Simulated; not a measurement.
Input and command of a calculation (plane waves; scalar-relativistic PAW potentials unless the input names others):

```yaml
crystal:
  lattice:
    - [5.3423804345, -1.6437537677, 0.0233443513]
    - [5.3455952575, 1.6540161296, 0.0131668849]
    - [-1.3480085349, -0.0163489429, 4.8792884836]
  atoms:
    - { symbol: Sn, position: [3.23355e-05, 1.5161e-06, -3.96512e-05] }
    - { symbol: H, position: [0.7033971866, 0.7063669831, 0.220930718] }
    - { symbol: H, position: [0.3967258351, 0.3857606979, 0.5689240946] }
    - { symbol: H, position: [0.6032364323, 0.6140973073, 0.4309956133] }
    - { symbol: H, position: [0.2966488349, 0.2936809146, 0.7792958283] }
    - { symbol: "N", position: [0.6074022544, 0.6109611984, 0.2285823781] }
    - { symbol: "N", position: [0.3926340588, 0.3890358676, 0.7714037681] }
    - { symbol: F, position: [0.8748977981, 0.8820162038, 0.2503778454] }
    - { symbol: F, position: [0.1250252641, 0.1180793113, 0.7495294052] }
basis:
  ecutwfc: 420
kpoints:
  mp_grid: { grid: [0, 6, 4] }
hamiltonian:
  xc: pbe
  dispersion: d3bj
scf:
  occupations: { method: gaussian, width: 0.02 }
  max_iter: 75
output:
  forces: true
  eigenvalues: true
  stress: true
```

```bash
dft run input.yaml --threads 2 --pin off --max-ram 5120MiB --backend cpu --events-out ev --progress --plain --runs-dir out
```

Task: What is wrong with this input?

Result: The program refuses it, because of a mesh with a zero (kpoints.mp_grid.grid: [6, 6, 4] → [0, 6, 4]). With the sound run's settings it is accepted.

Abridged log:
```
Error: invalid value for `kpoints.mp_grid.grid`: each dimension must be in 1..=255
```